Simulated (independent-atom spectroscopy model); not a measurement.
Calculated thin-foil intensities (RBEB ionisation, xraylib yields and rates) for an ideal detector. Only a fixed set of main lines is modelled (Kα, Kβ; from Sc Lℓ, Lη, Lα, Lβ1-4,6,15, Lγ1-3; from Gd Mα and Mβ, which are rough), and Siegbahn partners within 80 eV are merged at their weighted mean. Lines under 0.5 % are left out. Conditions: 120 keV beam, spectrum up to 20 keV.

Q: Which composition gives this spectrum?

```
energy (keV)  relative intensity
       0.811                 4.6
       0.831                 1.1
       0.929                73.7
       0.949                18.9
       1.022                 3.7
       1.239                44.7
       1.272                17.4
       3.188                 3.8
       3.437                 1.2
       3.604               100.0
       3.844                43.6
       3.915                16.7
       3.980                0.78
       4.101                12.6
       4.349                 5.6
       4.600                 3.4
       5.546                 2.7
       6.269                64.8
       6.284                0.77
       6.940                 5.5
       6.977                28.5
       7.097                 7.8
       7.116                0.63
       7.367                10.9
       8.041                63.8
       8.105                 5.0
       8.413                 3.2
       8.905                 8.5
```

In this model the signal per atom, relative to the largest, is 0.982 for the peak at 0.929, 0.864 for the peak at 6.269, 1.00 for the peak at 3.604.

A. Tb₂Cu₃Sb₅
B. Tb₃Cu₃Sb₄
C. TbCuSb₂
D. Tb₂Cu₃Sb₆

A: B. Assignments: 0.811 Cu Lℓ, 0.831 Cu Lη, 0.929 Cu Lα1,2, 0.949 Cu Lβ1, 1.022 Cu Lβ3,4, 1.239 Tb Mα1,2, 1.272 Tb Mβ, 3.188 Sb Lℓ, 3.437 Sb Lη, 3.604 Sb Lα1,2, 3.844 Sb Lβ1, 3.915 Sb Lβ3,4, 3.980 Sb Lβ6, 4.101 Sb Lβ2,15, 4.349 Sb Lγ1, 4.600 Sb Lγ2,3, 5.546 Tb Lℓ, 6.269 Tb Lα1,2, 6.284 Tb Lη, 6.940 Tb Lβ4, 6.977 Tb Lβ1, 7.097 Tb Lβ3, 7.116 Tb Lβ6, 7.367 Tb Lβ2,15, 8.041 Cu Kα1,2, 8.105 Tb Lγ1, 8.413 Tb Lγ2,3, 8.905 Cu Kβ1,3. Intensity over signal per atom gives Cu 73.7/0.982 ≈ 75, Tb 64.8/0.864 ≈ 75, Sb 100.0/1.00 ≈ 100, in the ratio 3 : 3 : 4.
